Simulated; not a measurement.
In DFT-HSE06 with PAW potentials, As2Pt in the cubic phase (Pa-3; Pt on 4a, As on 8c) relaxes to a = 5.980 Å. Pt has 6 nearest neighbours from 2.50 Å (octahedral); As has 4 nearest neighbours from 2.41 Å (tetrahedral).

It is gapped at this level: 0.69 eV (indirect). Gap from HSE06 with spin–orbit coupling: 0.72 eV (at the special points and the edges found without it).

The bulk modulus is 160 GPa. Bader charges are Pt -0.41, As +0.21 e.

The cell was relaxed with HSE06 under the symmetry of its start. No spin polarisation was allowed. The hybrid was solved on a coarse mesh, the path and, where they were found, the r²SCAN edge points; its band edges are the extreme levels among these. Scalar-relativistic: spin–orbit coupling is off unless named, which matters more the heavier the elements.

Potentials: the later of the program's two PAW sets.
